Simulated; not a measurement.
HBr on the (100) surface of ZnS, space group P6_3mc (No. 186) (top face towards +c; held atoms: 1, 2, 3, 4, 5, 6, 7, 8), two molecules per 47.3 Å². Starting structure (upright, lowest atom H over a hollow S-Zn site; the molecule's atoms stand last):

```yaml
crystal:
  lattice:
    - [7.58789, 0.00000, 0.00000]
    - [0.00000, 6.23549, 0.00000]
    - [0.00000, 0.00000, 23.90987]
  atoms:
    - { symbol: Zn, position: [0.50000, 0.99439, 0.33459] }
    - { symbol: Zn, position: [0.00000, 0.99439, 0.33459] }
    - { symbol: S, position: [0.50000, 0.62061, 0.33459] }
    - { symbol: S, position: [0.00000, 0.62061, 0.33459] }
    - { symbol: Zn, position: [0.75000, 0.49439, 0.38040] }
    - { symbol: Zn, position: [0.25000, 0.49439, 0.38040] }
    - { symbol: S, position: [0.75000, 0.12061, 0.38040] }
    - { symbol: S, position: [0.25000, 0.12061, 0.38040] }
    - { symbol: Zn, position: [0.75000, 0.98954, 0.47608] }
    - { symbol: Zn, position: [0.25000, 0.98954, 0.47608] }
    - { symbol: S, position: [0.75000, 0.61196, 0.47522] }
    - { symbol: S, position: [0.25000, 0.61196, 0.47522] }
    - { symbol: Zn, position: [0.00000, 0.43419, 0.49869] }
    - { symbol: Zn, position: [0.50000, 0.43419, 0.49869] }
    - { symbol: S, position: [0.00000, 0.09277, 0.52350] }
    - { symbol: S, position: [0.50000, 0.09277, 0.52350] }
    - { symbol: Br, position: [0.75000, 0.26348, 0.61296] }
    - { symbol: H, position: [0.75000, 0.26348, 0.54901] }
    - { symbol: Br, position: [0.25000, 0.76348, 0.62550] }
    - { symbol: H, position: [0.25000, 0.76348, 0.56156] }
```

These are results of DFT PBE+D3(BJ), scalar-relativistic, plane waves, PAW, not measurements. Cutoff 420 eV; k points 2×3×1 on the computed 20-atom cell (Γ-centred); Gaussian smearing, width 0.05 eV; no spin polarisation. The cell repeats along c with a dipole correction in the vacuum.

E_ads is per molecule, from the clean relaxed slab and the free relaxed molecule; negative means bound; no zero-point or thermal terms, forces under 0.04 eV/Å, and the free molecule is spin-polarised where open-shell. Heights count from the highest slab atom.

Problem. What does it relax to?

Solution. E_ads = -0.33 eV; the molecule stays whole. Final structure after 15 steps:

```
CELL_PARAMETERS angstrom
7.58789 0.00000 0.00000
0.00000 6.23549 0.00000
0.00000 0.00000 23.90987
ATOMIC_POSITIONS crystal
Zn 0.50000 0.99439 0.33459
Zn 0.00000 0.99439 0.33459
S 0.50000 0.62061 0.33459
S 0.00000 0.62061 0.33459
Zn 0.75000 0.49439 0.38040
Zn 0.25000 0.49439 0.38040
S 0.75000 0.12061 0.38040
S 0.25000 0.12061 0.38040
Zn 0.75000 0.98814 0.47598
Zn 0.25000 0.98801 0.47471
S 0.75000 0.61189 0.47484
S 0.25000 0.61128 0.47439
Zn 0.00017 0.44202 0.50322
Zn 0.49983 0.44202 0.50322
S 0.00115 0.09348 0.52328
S 0.49885 0.09348 0.52328
Br 0.75000 0.44069 0.63135
H 0.75000 0.23092 0.60626
Br 0.25000 0.68353 0.63011
H 0.25000 0.87934 0.59820
```

Each end is the local minimum that its start leads to. The pieces were run without spin polarisation.

Wall-clock times, where recorded: PBE+D3(BJ) single point (3 runs, 4 to 20 atoms), 2.6 to 21 s each; PBE+D3(BJ) cell relaxation (4 atoms), 30 s; PBE+D3(BJ) relaxation (4 runs, 16 to 20 atoms), 79 s to 13 min each. They ran on 4 threads of Arm Neoverse V2 or Intel Xeon at 2.7 GHz. Launch command: `dft run input.yaml --threads 4 --pin off --max-ram 10240MiB --backend cpu --events-out ev --progress --plain --runs-dir out`. The times give a sense of scale, and aren't a controlled comparison. The hosts were shared, and the program was a development build.
